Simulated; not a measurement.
An input:

Input:
```yaml
crystal:
  lattice:
    - [3.9379999826, 0.0, 0.0]
    - [-1.9689999913, 3.4104080251, 0.0]
    - [0.0, 0.0, 6.136]
  atoms:
    - { symbol: La, position: [0.3333333333, 0.6666666667, 0.2467] }
    - { symbol: La, position: [0.6666666667, 0.3333333333, 0.7533] }
    - { symbol: O, position: [0.0, 0.0, 0.0] }
    - { symbol: O, position: [0.3333333333, 0.6666666667, 0.647] }
    - { symbol: O, position: [0.6666666667, 0.3333333333, 0.353] }
kpoints:
  mp_grid: { grid: [7, 7, 4] }
basis: { xc_grid: 2 }
hamiltonian:
  xc: pbesol
  pseudopotentials: { kind: paw }
scf:
  occupations: { method: gaussian, width: 0.05 }
relax:
  f_tol: 0.02
  max_steps: 150
  cell: {}
output: { eigenvalues: true }
```

Q: How many symmetry operations and irreducible k-points will the run report?

A: 12 operations, 28 of 196 k-points.

Q: With a cutoff of 420 eV, how many plane waves at Γ?

A: 1641.

It took around 24 core-seconds (rough) on shared server cores.

Space group P-3m1 (La2O3 or Ni2Al3 type). The cell was relaxed with PBEsol under the symmetry of its start. Scalar-relativistic: spin–orbit coupling is off unless named, which matters more the heavier the elements.

Potentials: the later of the program's two PAW sets.

The program is a plane-wave DFT code.
